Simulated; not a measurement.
The relaxed structure here is a generated cell of Pd: the first start was made by placing the elements on the sites of a structure type, and the end was not matched to a known phase here, so it may be hypothetical. Known forms of Pd include space group No. 225.

A relaxed structure of Pd. Space group P6/mmm (No. 191). The numbers are results of PBEsol (plane waves to 420 eV, PAW, scalar-relativistic), not measurements.

```xyz
3
Lattice="4.4264 0.0000 0.0000 -2.2132 3.8334 0.0000 0.0000 0.0000 2.6306" Properties=species:S:1:pos:R:3 pbc="T T T"
Pd     0.0000     0.0000     0.0000
Pd     0.0000     2.5556     1.3153
Pd     2.2132     1.2778     1.3153
```

- Volume per atom: 14.88 Å³
- Density: 11.88 g/cm³
- Band gap: no gap (metallic)
- Density of states at the Fermi level: about 2.3 states/eV/atom (0.05 eV Fermi–Dirac broadening, 12×12×18 k-mesh)
- Shortest distances: Pd–Pd 2.56 Å
- k-mesh: 12×12×18

The run was made without spin polarisation, so it does not test for magnetism.

The run could not lose the symmetry of its start, so the end can be a saddle point.

All atoms sit on sites fixed by symmetry, so only the cell could relax.
